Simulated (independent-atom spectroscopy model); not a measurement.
**X-ray reflectivity of W / MgO**

Model calculation of the specular X-ray reflectivity by Parratt recursion with Névot-Croce roughness and Henke factors; no beam divergence or background; θ is the grazing angle of incidence, not 2θ. Photon energy 8047.8 eV; layers from the top.

```
layer  density (g/cm³)  thickness (nm)  roughness of its top (nm)
    W            18.77            2.58                       0.39
  MgO             3.58       substrate                       0.66
```

(θ (°), log₁₀ R): (0.100, -0.02), (0.150, -0.03), (0.200, -0.04), (0.250, -0.06), (0.300, -0.23), (0.350, -0.37), (0.400, -0.49), (0.450, -0.61), (0.500, -0.71), (0.550, -0.82), (0.600, -0.93), (0.650, -1.04), (0.700, -1.14), (0.750, -1.25), (0.800, -1.36), (0.850, -1.47), (0.900, -1.59), (0.950, -1.71), (1.000, -1.83), (1.050, -1.95), (1.100, -2.08), (1.150, -2.21), (1.200, -2.34), (1.250, -2.49), (1.300, -2.63), (1.350, -2.78), (1.400, -2.93), (1.450, -3.09), (1.500, -3.25), (1.550, -3.41), (1.600, -3.56), (1.650, -3.69), (1.700, -3.81), (1.750, -3.90), (1.800, -3.97), (1.850, -4.02), (1.900, -4.05), (1.950, -4.07), (2.000, -4.10), (2.050, -4.12), (2.100, -4.15), (2.150, -4.18), (2.200, -4.22), (2.250, -4.26), (2.300, -4.31), (2.350, -4.36), (2.400, -4.42), (2.450, -4.48), (2.500, -4.55), (2.550, -4.62)

The reflectivity stays below one half from 0.35° on. Away from its ends the grid shows no minima deeper than 0.02 in log₁₀ R, and log₁₀ R is -4.6 at 2.55°.
